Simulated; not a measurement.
**SiO2 with Nb replacing Si: field gradients at two levels of theory**

Cell: a supercell of SiO2 (quartz type, P3_121) built from an entry of the Crystallography Open Database (COD), with the ions relaxed around the defect (PBE).

```yaml
crystal:
  lattice:
    - [-7.37370, 4.25721, 5.40910]
    - [7.37370, -4.25721, 5.40910]
    - [2.45790, 4.25721, -5.40910]
  atoms:
    - { symbol: Nb, position: [0.16701, 0.44803, 0.27906] }
    - { symbol: Si, position: [0.67396, 0.94252, 0.27841] }
    - { symbol: Si, position: [0.66069, 0.43068, 0.75819] }
    - { symbol: Si, position: [0.15862, 0.92209, 0.75955] }
    - { symbol: Si, position: [0.57757, 0.32069, 0.25069] }
    - { symbol: Si, position: [0.09959, 0.81849, 0.26116] }
    - { symbol: Si, position: [0.11077, 0.33187, 0.75967] }
    - { symbol: Si, position: [0.63145, 0.86998, 0.79867] }
    - { symbol: Si, position: [0.22680, 0.21257, 0.44526] }
    - { symbol: Si, position: [0.72476, 0.72679, 0.45869] }
    - { symbol: Si, position: [0.73088, 0.24845, 0.98249] }
    - { symbol: Si, position: [0.23727, 0.72830, 0.96797] }
    - { symbol: O, position: [0.63059, 0.50097, 0.25986] }
    - { symbol: O, position: [0.16520, 0.00167, 0.27347] }
    - { symbol: O, position: [0.16512, 0.51305, 0.76672] }
    - { symbol: O, position: [0.71559, 0.06503, 0.83323] }
    - { symbol: O, position: [0.46621, 0.40119, 0.64512] }
    - { symbol: O, position: [0.96244, 0.88755, 0.63864] }
    - { symbol: O, position: [0.96697, 0.45088, 0.23125] }
    - { symbol: O, position: [0.47821, 0.91070, 0.17244] }
    - { symbol: O, position: [0.69900, 0.40601, 0.55586] }
    - { symbol: O, position: [0.20319, 0.90078, 0.56319] }
    - { symbol: O, position: [0.23692, 0.42110, 0.06737] }
    - { symbol: O, position: [0.71921, 0.92556, 0.08381] }
    - { symbol: O, position: [0.10203, 0.22296, 0.23673] }
    - { symbol: O, position: [0.62652, 0.76602, 0.27601] }
    - { symbol: O, position: [0.61703, 0.25845, 0.76538] }
    - { symbol: O, position: [0.12581, 0.75917, 0.78268] }
    - { symbol: O, position: [0.68715, 0.75882, 0.66351] }
    - { symbol: O, position: [0.17370, 0.22893, 0.63124] }
    - { symbol: O, position: [0.17485, 0.72518, 0.14332] }
    - { symbol: O, position: [0.63807, 0.21790, 0.11514] }
    - { symbol: O, position: [0.39120, 0.72477, 0.59570] }
    - { symbol: O, position: [0.87085, 0.16535, 0.58042] }
    - { symbol: O, position: [0.85714, 0.65161, 0.05945] }
    - { symbol: O, position: [0.33872, 0.14698, 0.05966] }
```

Atom numbers follow the list; atoms alike are taken as one site, whose name carries the number of the first.

First run. Computed with an electronic-structure code: DFT, PBE, plane waves and PAW, scalar-relativistic, collinear spin, 420 eV cutoff, Γ-centred 3×3×4 k-points, Fermi–Dirac smearing 0.01 eV. Start moments as typed (μB): 1 on each Nb, none on the rest.

```
site  atom  V_zz (10²¹ V/m²)     η  m (μB)
  Nb     1             -5.37  0.86    0.37
 Si2     2             -0.89  0.95    0.00
 Si4     4             -0.53  0.22    0.00
 Si8     8             -0.47  0.62    0.00
 Si9     9             -0.94  0.05    0.00
 O13    13              9.37  0.27    0.00
 O18    18              9.22  0.25    0.00
 O21    21              8.99  0.31    0.00
 O22    22              9.85  0.21    0.00
 O23    23              4.98  0.33    0.01
 O25    25              5.00  0.20    0.01
 O26    26              9.44  0.25    0.00
 O30    30              8.92  0.34    0.00
 O36    36              8.85  0.31    0.00
```

Second run. The same atoms and settings, except that the functional is r2SCAN and the cutoff is 500 eV.

(1) Given the first result, estimate the second.

## Answers

(1) 

| site | atom | V_zz | η | change of V_zz | m (μB) |
| --- | --- | --- | --- | --- | --- |
| Nb | 1 | -5.76 | 0.91 | -0.39 | 0.38 |
| Si2 | 2 | -0.89 | 0.88 | 0.00 | 0.00 |
| Si4 | 4 | -0.51 | 0.26 | +0.02 | 0.00 |
| Si8 | 8 | -0.45 | 0.71 | +0.02 | 0.00 |
| Si9 | 9 | -0.94 | 0.05 | 0.00 | 0.00 |
| O13 | 13 | 9.23 | 0.27 | -0.14 | 0.00 |
| O18 | 18 | 9.08 | 0.25 | -0.14 | 0.00 |
| O21 | 21 | 8.86 | 0.31 | -0.13 | 0.00 |
| O22 | 22 | 9.76 | 0.21 | -0.09 | 0.00 |
| O23 | 23 | 4.92 | 0.34 | -0.06 | 0.01 |
| O25 | 25 | 4.93 | 0.20 | -0.07 | 0.01 |
| O26 | 26 | 9.31 | 0.25 | -0.13 | 0.00 |
| O30 | 30 | 8.80 | 0.34 | -0.12 | 0.00 |
| O36 | 36 | 8.74 | 0.31 | -0.11 | 0.00 |

The largest change of V_zz is on Nb, from -5.37 to -5.76. In per cent, |V_zz| changes by +7 on Nb, -5 to 0 on Si, -2 to -1 on O (all sites that start above 0.5). The table leaves out 22 of the 36 sites, with |V_zz| up to 9.66; their tensors move by 0.14 at most along any direction. The statements above cover all sites.

The defect repeats with the cell of 36 atoms, so it feels its images: sites between two images don't show the values beside a lone defect, and zeros or small values of η there can come from the images' arrangement. O and Si carry a gradient in the pure host already, so the values there aren't the defect's effect alone. The run lost most of its start moments on Nb; a state with other moments may lie lower.
For the first run: The centre was started off its lattice site, so that it could distort. Without spin–orbit coupling (the program notes it for Nb) the gradients can shift by some per cent, and by up to a factor of two, as the program warns. With a gap of 1.0 eV on this mesh, small gradients can still move by 0.1 × 10²¹ V/m² or more as the k-mesh gets denser.
For the second run: The program didn't check the stability of this electronic state in full, so a lower one may lie near. Without spin–orbit coupling (the program notes it for Nb) the gradients can shift by some per cent, and by up to a factor of two, as the program warns.

Time and hardware: of two timed runs behind this (inputs of 36 atoms), the shorter needed 7.1 min of wall time and the longer 22 min, on 4 threads of Arm Neoverse V1. Launch command: `dft run input.yaml --threads 4 --pin off --max-ram 10240MiB --backend cpu --events-out ev --progress --plain --runs-dir out`. The machines were shared with other jobs. The program was a development build.
